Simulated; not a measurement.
Input:

Input:
```yaml
crystal:
  lattice:
    - [4.2468425388, 0.0, 0.0]
    - [-2.1234212694, 3.6778735245, 0.0]
    - [0.0, 0.0, 5.2742240161]
  atoms:
    - { symbol: C, position: [0.3336415633, 0.3336415633, 0.0] }
    - { symbol: C, position: [0.3336415633, 0.0, 0.0] }
    - { symbol: C, position: [0.0, 0.6663584367, 0.0] }
    - { symbol: C, position: [0.0, 0.3336415633, 0.0] }
    - { symbol: C, position: [0.6663584367, 0.0, 0.0] }
    - { symbol: C, position: [0.6663584367, 0.6663584367, 0.0] }
    - { symbol: Al, position: [0.0, 0.0, 0.5] }
kpoints:
  mp_grid: { grid: [23, 23, 16] }
hamiltonian:
  xc: lda
  pseudopotentials: { paw: { folder: ./paw }, kind: paw }
scf:
  occupations: { method: fermi_dirac, width: 0.1 }
elastic: { mode: relaxed_ion, stencil: two_point, amplitude: 0.005, f_tol: 0.0005 }
```

Output (shortened):

```
Pseudopotential: C, paw, valence charge 4
Pseudopotential: Al, paw, valence charge 3
Functional definition: SPW92
Crystal: 7 atoms, lattice volume = 82.380 Å³
Basis set: ecut = 420 eV, 1595 PW (Γ)
Bands: 21, of which v1, the nominal top of the filled ones, is band 14 counted from 1 (13 counted from 0)
Symmetry: 24 space group operations
Space group: P6/mmm (ITA 191), of the structure as read, at distance tolerance 4.4e-5 Å
k-points: 504 of 8464
SCF 1 converged in 12 iterations: F = -1968.591332 eV  dr2 = 5.48e-14
relax step   1: F+E_penalty+E_count = -1968.59133165 eV  Δ(F+E_penalty+E_count) = +0.000e0 eV  max|allowed force component| = 4.614e-3 eV/Å  Δτ_max = 0.0000 Å  (12 SCF iters, accepted)
Crystal: 7 atoms, lattice volume = 82.380 Å³
SCF 2 converged in 8 iterations: F = -1968.591332 eV  dr2 = 1.09e-14
relax step   2: F+E_penalty+E_count = -1968.59133216 eV  Δ(F+E_penalty+E_count) = -5.169e-7 eV  max|allowed force component| = 2.283e-3 eV/Å  Δτ_max = 0.0000 Å  (8 SCF iters, accepted)
Crystal: 7 atoms, lattice volume = 82.380 Å³
SCF 3 converged in 6 iterations: F = -1968.591332 eV  dr2 = 9.64e-15
relax step   3: F+E_penalty+E_count = -1968.59133233 eV  Δ(F+E_penalty+E_count) = -1.675e-7 eV  max|allowed force component| = 2.869e-7 eV/Å  Δτ_max = 0.0000 Å  (6 SCF iters, accepted)
Crystal: 7 atoms, lattice volume = 82.380 Å³
SCF 4 converged in 8 iterations: F = -1968.591332 eV  dr2 = 1.17e-14
Crystal: 7 atoms, lattice volume = 81.968 Å³
Basis set: ecut = 420 eV, 1587 PW (Γ)
Symmetry: 8 space group operations
k-points: 1296 of 8464
SCF 5 converged in 10 iterations: F = -1968.586770 eV  dr2 = 7.51e-14
relax step   1: F+E_penalty+E_count = -1968.58676951 eV  Δ(F+E_penalty+E_count) = +0.000e0 eV  max|allowed force component| = 8.371e-2 eV/Å  Δτ_max = 0.0000 Å  (10 SCF iters, accepted)
Crystal: 7 atoms, lattice volume = 81.968 Å³
SCF 6 converged in 8 iterations: F = -1968.586931 eV  dr2 = 3.21e-14
relax step   2: F+E_penalty+E_count = -1968.58693089 eV  Δ(F+E_penalty+E_count) = -1.614e-4 eV  max|allowed force component| = 3.421e-2 eV/Å  Δτ_max = 0.0006 Å  (8 SCF iters, accepted)
Crystal: 7 atoms, lattice volume = 81.968 Å³
SCF 7 converged in 8 iterations: F = -1968.586968 eV  dr2 = 3.27e-14
relax step   3: F+E_penalty+E_count = -1968.58696803 eV  Δ(F+E_penalty+E_count) = -3.713e-5 eV  max|allowed force component| = 2.694e-4 eV/Å  Δτ_max = 0.0004 Å  (8 SCF iters, accepted)
Crystal: 7 atoms, lattice volume = 81.968 Å³
SCF 8 converged in 2 iterations: F = -1968.586968 eV  dr2 = 1.34e-14
Crystal: 7 atoms, lattice volume = 82.792 Å³
Basis set: ecut = 420 eV, 1603 PW (Γ)
SCF 9 converged in 10 iterations: F = -1968.587011 eV  dr2 = 7.15e-14
relax step   1: F+E_penalty+E_count = -1968.58701096 eV  Δ(F+E_penalty+E_count) = +0.000e0 eV  max|allowed force component| = 7.482e-2 eV/Å  Δτ_max = 0.0000 Å  (10 SCF iters, accepted)
Crystal: 7 atoms, lattice volume = 82.792 Å³
SCF 10 converged in 8 iterations: F = -1968.587178 eV  dr2 = 7.21e-14
relax step   2: F+E_penalty+E_count = -1968.58717814 eV  Δ(F+E_penalty+E_count) = -1.672e-4 eV  max|allowed force component| = 4.390e-3 eV/Å  Δτ_max = 0.0009 Å  (8 SCF iters, accepted)
Crystal: 7 atoms, lattice volume = 82.792 Å³
SCF 11 converged in 7 iterations: F = -1968.587179 eV  dr2 = 2.22e-14
relax step   3: F+E_penalty+E_count = -1968.58717880 eV  Δ(F+E_penalty+E_count) = -6.623e-7 eV  max|allowed force component| = 1.154e-4 eV/Å  Δτ_max = 0.0001 Å  (7 SCF iters, accepted)
Crystal: 7 atoms, lattice volume = 82.792 Å³
SCF 12 converged in 2 iterations: F = -1968.587179 eV  dr2 = 1.07e-14
Crystal: 7 atoms, lattice volume = 81.968 Å³
SCF 13 converged in 11 iterations: F = -1968.590743 eV  dr2 = 9.92e-16
relax step   1: F+E_penalty+E_count = -1968.59074310 eV  Δ(F+E_penalty+E_count) = +0.000e0 eV  max|allowed force component| = 6.543e-3 eV/Å  Δτ_max = 0.0000 Å  (11 SCF iters, accepted)
Crystal: 7 atoms, lattice volume = 81.968 Å³
SCF 14 converged in 6 iterations: F = -1968.590744 eV  dr2 = 7.85e-14
relax step   2: F+E_penalty+E_count = -1968.59074447 eV  Δ(F+E_penalty+E_count) = -1.375e-6 eV  max|allowed force component| = 8.894e-6 eV/Å  Δτ_max = 0.0001 Å  (6 SCF iters, accepted)
Crystal: 7 atoms, lattice volume = 81.968 Å³
SCF 15 converged in 2 iterations: F = -1968.590744 eV  dr2 = 4.25e-14
Crystal: 7 atoms, lattice volume = 82.792 Å³
SCF 16 converged in 11 iterations: F = -1968.591447 eV  dr2 = 8.06e-16
relax step   1: F+E_penalty+E_count = -1968.59144669 eV  Δ(F+E_penalty+E_count) = +0.000e0 eV  max|allowed force component| = 6.239e-3 eV/Å  Δτ_max = 0.0000 Å  (11 SCF iters, accepted)
Crystal: 7 atoms, lattice volume = 82.792 Å³
SCF 17 converged in 6 iterations: F = -1968.591448 eV  dr2 = 6.75e-14
relax step   2: F+E_penalty+E_count = -1968.59144794 eV  Δ(F+E_penalty+E_count) = -1.254e-6 eV  max|allowed force component| = 1.791e-5 eV/Å  Δτ_max = 0.0001 Å  (6 SCF iters, accepted)
Crystal: 7 atoms, lattice volume = 82.792 Å³
SCF 18 converged in 2 iterations: F = -1968.591448 eV  dr2 = 3.60e-14
Crystal: 7 atoms, lattice volume = 82.379 Å³
Symmetry: 4 space group operations
k-points: 2220 of 8464
SCF 19 converged in 9 iterations: F = -1968.591311 eV  dr2 = 8.14e-15
relax step   1: F+E_penalty+E_count = -1968.59131082 eV  Δ(F+E_penalty+E_count) = +0.000e0 eV  max|allowed force component| = 2.290e-3 eV/Å  Δτ_max = 0.0000 Å  (9 SCF iters, accepted)
Crystal: 7 atoms, lattice volume = 82.379 Å³
SCF 20 converged in 6 iterations: F = -1968.591312 eV  dr2 = 6.41e-14
relax step   2: F+E_penalty+E_count = -1968.59131183 eV  Δ(F+E_penalty+E_count) = -1.015e-6 eV  max|allowed force component| = 3.645e-4 eV/Å  Δτ_max = 0.0002 Å  (6 SCF iters, accepted)
Crystal: 7 atoms, lattice volume = 82.379 Å³
SCF 21 converged in 2 iterations: F = -1968.591312 eV  dr2 = 2.51e-14
Crystal: 7 atoms, lattice volume = 82.379 Å³
SCF 22 converged in 9 iterations: F = -1968.591311 eV  dr2 = 8.24e-15
relax step   1: F+E_penalty+E_count = -1968.59131082 eV  Δ(F+E_penalty+E_count) = +0.000e0 eV  max|allowed force component| = 2.290e-3 eV/Å  Δτ_max = 0.0000 Å  (9 SCF iters, accepted)
Crystal: 7 atoms, lattice volume = 82.379 Å³
SCF 23 converged in 7 iterations: F = -1968.591312 eV  dr2 = 2.04e-14
relax step   2: F+E_penalty+E_count = -1968.59131186 eV  Δ(F+E_penalty+E_count) = -1.041e-6 eV  max|allowed force component| = 7.732e-5 eV/Å  Δτ_max = 0.0002 Å  (7 SCF iters, accepted)
Crystal: 7 atoms, lattice volume = 82.379 Å³
SCF 24 converged in 2 iterations: F = -1968.591312 eV  dr2 = 7.30e-15
SCF converged after 8 iterations
Stability not checked: this state was not tested for a lower state beside it, because too few of the mixer's solves of this state at the end of the SCF gave a …
Free energy (F): -1968.591332 eV
Harris-Foulkes:  -1968.591332 eV  (|F-HF|=0.00e0)
Internal energy: -1968.522130 eV  (E = F + TS)
E sigma→0 (E₀):  -1968.556731 eV
Entropy (-TS):   -0.069202 eV (-9.886 meV/atom)
Fermi energy:    6.273210 eV
--- Per-component energies (eV) ---
  E_band       = -83.522294
  E_kinetic    = 553.568053
  E_local      = -1601.607073  (includes V_loc(G=0)·N_el)
  E_nonlocal   = 159.081716
  E_hartree    = 617.088352
  E_xc         = -314.931820
  E_vxc        = -372.561137  (∫ρ·V_xc dr)
  E_paw        = -1001.086463  (= ΣΔE_a)
  E_vpaw       = -56.180631  (= ΣTr[D̂ρ^β])
  E_aug_tail   = 0.000074  (compensation charges beyond the density's cutoff)
  E_ewald      = -381.067681
  E_core_change = 0.432711  (= ΣΔE_core)
  E_smearing   = -0.069202  (= −TS)
  E_closure    = 0.000000  (closes the sum)
  Σ components = -1968.591332   (vs F -1968.591332, Δ=0.00e0)
--- Forces (eV/Å), atoms counted from 1 ---
  atom   1  C     -0.00000011    -0.00000018     0.00000000
  atom   2  C     -0.00000021     0.00000000     0.00000000
  atom   3  C     -0.00000011     0.00000018     0.00000000
  atom   4  C      0.00000011    -0.00000018     0.00000000
  atom   5  C      0.00000021     0.00000000     0.00000000
  atom   6  C      0.00000011     0.00000018     0.00000000
  atom   7  Al     0.00000000     0.00000000     0.00000000
  max |Σ_I F_I| component: 1.62e-17 eV/Å
--- Stress (GPa, compression-positive) ---
        0.027204       0.000000       0.000000
        0.000000       0.027204       0.000000
        0.000000       0.000000       0.132589
  P = ⅓ Tr σ = 0.0623 GPa (0.623 kbar)
--- Band table (eV; the first three rows and the last of 504) ---
  k-point 0: bands = ["-14.2051", "-7.1996", "-7.1996", "-7.1066", "-7.1066", "-5.5170", "-5.3740", "-2.9543", "1.2169", "2.3202", "2.3202", "4.8774", "4.8774", "5.1736", "5.1736", "9.6001", "9.6851", "9.6851", "12.4511", "13.4970", "13.4970"]
  k-point 1: bands = ["-14.2047", "-7.1995", "-7.1995", "-7.1066", "-7.1066", "-5.5166", "-5.3740", "-2.9764", "1.2735", "2.3202", "2.3202", "4.8656", "4.8656", "5.1689", "5.1689", "9.5174", "9.7242", "9.7242", "12.3980", "13.5318", "13.5318"]
  k-point 2: bands = ["-14.2036", "-7.1990", "-7.1990", "-7.1062", "-7.1062", "-5.5156", "-5.3737", "-3.0374", "1.4363", "2.3202", "2.3202", "4.8333", "4.8333", "5.1561", "5.1561", "9.2835", "9.8374", "9.8374", "12.2305", "13.6340", "13.6340"]
  k-point 503: bands = ["-11.7465", "-11.6460", "-11.3472", "-4.6501", "-4.0803", "-4.0733", "-0.8702", "-0.5950", "-0.4616", "-0.4274", "-0.0452", "0.2370", "4.7178", "7.4711", "7.7288", "8.5345", "9.4380", "10.0069", "10.1978", "12.2199", "12.4625"]
--- Elastic constants: 3 strain directions × 2 members + reference (group order 24) ---
  dense FFT box of the reference and of every strained cell: 30×30×36
  strains applied: 11, 33, 23; error gains …
  reference relaxed by the batch: 3 steps …
  largest displacement 4.9e-5 Å; the constants are those of the deck's cell at these positions:
  atoms:
    - { symbol: C, position: [0.33362991932615155, 0.33362991932615155, 0.0] }
    - { symbol: C, position: [0.33362991932615155, 0.0, 0.0] }
    - { symbol: C, position: [5.551115123125783e-17, 0.6663700806738484, 0.0] }
    - { symbol: C, position: [0.0, 0.33362991932615155, 0.0] }
    - { symbol: C, position: [0.6663700806738483, 0.0, 0.0] }
    - { symbol: C, position: [0.6663700806738484, 0.6663700806738484, 0.0] }
    - { symbol: Al, position: [0.0, 0.0, 0.5] }
  C = ∂σ_k/∂η_j (tension-positive GPa; Voigt order 11 22 33 23 13 12):
       661.831    119.222     22.504      0.000      0.000      0.000
       119.222    661.831     22.504      0.000      0.000      0.000
        22.594     22.594     36.453      0.000      0.000      0.000
         0.000      0.000      0.000      2.293      0.000      0.000
         0.000      0.000      0.000      0.000      2.293      0.000
         0.000      0.000      0.000      0.000      0.000    271.305
  reference stress σ⁰ (GPa):     -0.027     -0.027     -0.133      0.000      0.000      0.000
  moduli (Voigt/Reuss/Hill, GPa): K = 187.64/35.95/111.79   G = 134.90/5.43/70.16   E = 174.08   ν = 0.240
  mechanically stable: yes (min eigenvalue of sym C = 2.29 GPa)
  strain η (Voigt 11):  stress-route row diagonal C_11 = 661.83 GPa, energy-path curvature d²(F+E_count+ΔE)/dδ²/Ω₀ = 661.82 GPa
         δ    σ_11 (GPa)             F (eV)   n_scf  n_hpsi   n_pw
    -5.000e-3      -3.3745       -1968.5869680       2  271163   1636   relax 3 steps, max|allowed force component| 2.69e-4 eV/Å
     5.000e-3       3.2438       -1968.5871788       2  271239   1652   relax 3 steps, max|allowed force component| 1.15e-4 eV/Å
  strain η (Voigt 33):  stress-route row diagonal C_33 = 36.45 GPa, energy-path curvature d²(F+E_count+ΔE)/dδ²/Ω₀ = 36.46 GPa
         δ    σ_33 (GPa)             F (eV)   n_scf  n_hpsi   n_pw
    -5.000e-3      -0.3209       -1968.5907445       2  104723   1630   relax 2 steps, max|allowed force component| 8.89e-6 eV/Å
     5.000e-3       0.0436       -1968.5914479       2  104843   1652   relax 2 steps, max|allowed force component| 1.79e-5 eV/Å
  strain η (Voigt 23):  stress-route row diagonal C_44 = 2.29 GPa, energy-path curvature d²(F+E_count+ΔE)/dδ²/Ω₀ = 2.33 GPa
         δ    σ_23 (GPa)             F (eV)   n_scf  n_hpsi   n_pw
    -5.000e-3      -0.0115       -1968.5913118       2  466317   1645   relax 2 steps, max|allowed force component| 3.64e-4 eV/Å
     5.000e-3       0.0115       -1968.5913119       2  466082   1645   relax 2 steps, max|allowed force component| 7.73e-5 eV/Å
```

Cost: roughly 50 core-minutes on shared cores.

The start of the workflow was typed in or built on a structure type; neither database checked (COD, Materials Project) lists it. Whether it is the stable phase at ambient conditions was not checked. Symmetry was held in the LDA relaxation; its stability against distortions is not shown here. The volume moved by 19 % from the start of the relaxation. Its formation energy is positive at this level, so the cell may be metastable or incomplete. A crystal of weakly bound units computed without a dispersion correction: the cell and the soft elastic constants depend strongly on that. As this level gives no gap, shear constants depend on the k-mesh and smearing (Fermi–Dirac, 0.1 eV here).

Potentials: the earlier of the program's two PAW sets. The files were generated under PBE; for other functionals the program regenerates the frozen cores, and for LDA and PBEsol the local potential too.

The program is a plane-wave DFT code.
